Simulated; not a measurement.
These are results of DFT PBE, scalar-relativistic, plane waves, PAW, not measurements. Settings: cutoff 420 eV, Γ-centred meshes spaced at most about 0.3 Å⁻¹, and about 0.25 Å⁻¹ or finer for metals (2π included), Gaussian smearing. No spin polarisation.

Temperature and zero-point effects are left out.

Compare these two cells of Na2TlBi, each relaxed at this level.

A.

Space group P3m1 (No. 156). a = 3.681 Å, b = 3.681 Å, c = 11.084 Å, α = 90.00°, β = 90.00°, γ = 120.00°
| atom | site | symmetry | x | y | z |
| --- | --- | --- | --- | --- | --- |
| Na | 1a | 3m. | 0.0000 | 0.0000 | 0.4946 |
| Na | 1b | 3m. | 0.3333 | 0.6667 | 0.7694 |
| Tl | 1b | 3m. | 0.3333 | 0.6667 | 0.2469 |
| Bi | 1a | 3m. | 0.0000 | 0.0000 | 0.0105 |

B.

Space group P-6m2 (No. 187). a = 3.577 Å, b = 3.577 Å, c = 11.572 Å, α = 90.00°, β = 90.00°, γ = 120.00°
```json
{"atom": "Na", "site": "2g", "symmetry": "3m.", "x": "0.0000", "y": "0.0000", "z": "0.7231"}
{"atom": "Tl", "site": "1a", "symmetry": "-6m2", "x": "0.0000", "y": "0.0000", "z": "0.0000"}
{"atom": "Bi", "site": "1d", "symmetry": "-6m2", "x": "0.3333", "y": "0.6667", "z": "0.5000"}
```

Task: Which is lower in energy, and by how much?

Result: B is lower, by 12 meV/atom. A has space group P3m1 (No. 156), 32.5 Å³/atom and no gap on its mesh; B has space group P-6m2 (No. 187), 32.1 Å³/atom and no gap. Counting all near atoms (those within 1.25 times the shortest distance at each site; a plus sign parts nearer from farther groups), A has Na 12, Tl 12, Bi 12 and B has Na 10, Tl 2+6, Bi 12. In A, Na on its first site is surrounded by 3 Tl at 3.47 Å and 9 Na at 3.68–3.71 Å; around Tl lie 3 Bi at 3.37 Å, 3 Na at 3.47 Å and 6 Tl at 3.68 Å; Bi is surrounded by 3 Tl at 3.37 Å, 3 Na at 3.41 Å and 6 Bi at 3.68 Å; 1 more site not described. In B, Na is surrounded by 1 Tl at 3.20 Å, 3 Bi at 3.31 Å and 6 Na at 3.58 Å; Tl has 2 Na at 3.20 Å and 6 Tl at 3.58 Å; Bi is surrounded by 6 Na at 3.31 Å and 6 Bi at 3.58 Å. Both come from invented guesses.

For metals, differences of a few meV/atom aren't resolved. Spin–orbit coupling, which can matter for Bi and Tl, is left out. Cells relaxed within their symmetry can be saddle points.
